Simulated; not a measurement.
BiPt:
```cif
data_Bi2Pt2
_chemical_formula_sum 'Bi2 Pt2'
_space_group_name_H-M_alt 'P 1'
_space_group_IT_number 1
_cell_length_a 4.37942
_cell_length_b 4.37942
_cell_length_c 5.53897
_cell_angle_alpha 90.000
_cell_angle_beta 90.000
_cell_angle_gamma 120.000
loop_
_space_group_symop_operation_xyz
  'x, y, z'
loop_
_atom_site_label
_atom_site_type_symbol
_atom_site_fract_x
_atom_site_fract_y
_atom_site_fract_z
_atom_site_occupancy
Bi1 Bi 0.33333 0.66667 0.25000 1
Bi2 Bi 0.66667 0.33333 0.75000 1
Pt1 Pt 0.00000 0.00000 0.50000 1
Pt2 Pt 0.00000 0.00000 0.00000 1
```

This is the r²SCAN-relaxed structure.

**Question.** All from plane-wave PAW r²SCAN, unless another level is named. Estimate the density of states at the Fermi level.

**Answer.** 0.47 states/eV per atom (mean over ±0.08 eV).

**Question.** Predict the formation energy from the elements (no fitted shifts).

**Answer.** -280 meV/atom.

Space group P6_3/mmc (NiAs type). The workflow started from a Materials Project entry (that database holds measured and hypothetical structures alike); the Crystallography Open Database files this formula in space group No. 194, but the cells were not matched. Its standing as an ambient phase is unchecked. Symmetry was held in the r²SCAN relaxation; its stability against distortions is not shown here. The run is not spin-polarised. The references are the lowest solids computed at this level, not always the standard phases. Scalar-relativistic: spin–orbit coupling is off unless named, which matters more the heavier the elements.

Potentials: the later of the program's two PAW sets.
